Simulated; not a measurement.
Bulk modulus by a P(V) fit from LDA minus that from PBE (% of the latter), each on its own relaxed cell (plane waves, PAW; no spin–orbit coupling, no Hubbard U), over 12 phases of the class «layered and molecular crystals»: what sign and size do you expect?

Mean 738 %, median 314 %, mean absolute 738 %; eight in ten lie between 74 and 1481 %, and 100 % are above zero.

Some cases that may be named, with their rank among the 12 from the lowest: PbO, P4/nmm (Pb on 2c, O on 2a) 235 % (rank 6); HgS, P3_221 (Hg on 3a, S on 3b) 393 % (rank 7); SiSe2, Ibam (Se on 8j, Si on 4a) 1088 % (rank 9); SnS2, CdI2 type 1114 % (rank 10).

The phases are those computed here (of each formula those with measured values and the lowest at some level), not a balanced benchmark, and neither functional is the truth. Pairs that end in unlike spin orders or unlike minima (c/a over 6 % apart, 30 % for weakly bound crystals), magnets with 4f shells, solids of gases and phases set aside for tests are left out.

Relaxed far from the usual cell of the phase: PbO, P4/nmm (Pb on 2c, O on 2a) with PBE; HgS, P3_221 (Hg on 3a, S on 3b) with PBE; SiSe2, Ibam (Se on 8j, Si on 4a) with PBE; SnS2, CdI2 type with PBE. Weakly bound layers, chains or molecules computed without a dispersion correction, so cells and soft constants are ill determined: PbO, P4/nmm (Pb on 2c, O on 2a) with LDA; PbO, P4/nmm (Pb on 2c, O on 2a) with PBE; HgS, P3_221 (Hg on 3a, S on 3b) with LDA; HgS, P3_221 (Hg on 3a, S on 3b) with PBE; SiSe2, Ibam (Se on 8j, Si on 4a) with LDA; SiSe2, Ibam (Se on 8j, Si on 4a) with PBE; SnS2, CdI2 type with LDA; SnS2, CdI2 type with PBE. All cells were relaxed under the symmetry of their starts (and spin orders); stability against distortions was not tested throughout. Scalar-relativistic: spin–orbit coupling is off unless named, which matters more the heavier the elements.

Potentials: the later of the program's two PAW sets.

The program is a plane-wave DFT code.
